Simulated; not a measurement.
CdSnN2:
```
CELL_PARAMETERS angstrom
      6.05145     0.00000     0.00000
      0.00000     7.13458     0.00000
      0.00000     0.00000     5.72460
ATOMIC_POSITIONS crystal
  Cd 0.58314 0.87578 0.99777
  Cd 0.41686 0.12422 0.49777
  Cd 0.91686 0.37578 0.49777
  Cd 0.08314 0.62422 0.99777
  Sn 0.57773 0.37421 0.99956
  Sn 0.42227 0.62579 0.49956
  Sn 0.92227 0.87421 0.49956
  Sn 0.07773 0.12579 0.99956
  N  0.56691 0.38913 0.36060
  N  0.43309 0.61087 0.86060
  N  0.93309 0.88913 0.86060
  N  0.06691 0.11087 0.36060
  N  0.59641 0.86069 0.39206
  N  0.40359 0.13931 0.89206
  N  0.90359 0.36069 0.89206
  N  0.09641 0.63931 0.39206
```

Relaxed with PBEsol. Special points in fractions of this cell's reciprocal vectors: Γ (0.000, 0.000, 0.000); X (0.500, 0.000, 0.000); S (0.500, 0.500, 0.000); Y (0.000, 0.500, 0.000); Z (0.000, 0.000, 0.500); U (0.500, 0.000, 0.500); R (0.500, 0.500, 0.500); T (0.000, 0.500, 0.500).

Q: List the band energies nearest the Fermi level at these points for DFT-PBEsol with spin–orbit coupling with PAW potentials.

A: In eV from the Fermi level; about four levels below and three above (degenerate sets whole), none deeper than 8.9 eV; points with the same levels are listed once.

```tsv
k	below	above
Γ	-0.06 -0.06 -0.04 -0.04	0.01 0.01 2.82 2.82
X	-0.32 -0.32 -0.30 -0.30	2.28 2.28 2.32 2.32
S	-0.62 -0.62 -0.62 -0.62	2.84 2.84 2.84 2.84
Y	-0.34 -0.34 -0.33 -0.33	2.02 2.02 2.05 2.05
Z	-0.32 -0.32 -0.32 -0.32	2.25 2.25 2.25 2.25
U	-0.70 -0.70 -0.69 -0.69	3.23 3.23 3.23 3.23 3.24 3.24
R	-0.75 -0.75 -0.75 -0.75	3.56 3.56 3.56 3.56
T	-0.52 -0.52 -0.52 -0.52	2.93 2.93 2.97 2.97
```

Space group Pna2_1. The workflow started from a Materials Project entry (that database holds measured and hypothetical structures alike); the Crystallography Open Database copy checked does not list it. Whether it is the stable phase at ambient conditions was not checked. The PBEsol relaxation kept the symmetry of its start; its stability against distortions is not shown here. Its formation energy is positive at this level, so the cell may be metastable or incomplete. At this level a very small gap remains at Γ, and the Fermi level lies inside it, at a place set by the smearing. PBEsol usually underestimates gaps, so the real one is probably larger.

Potentials: the later of the program's two PAW sets.
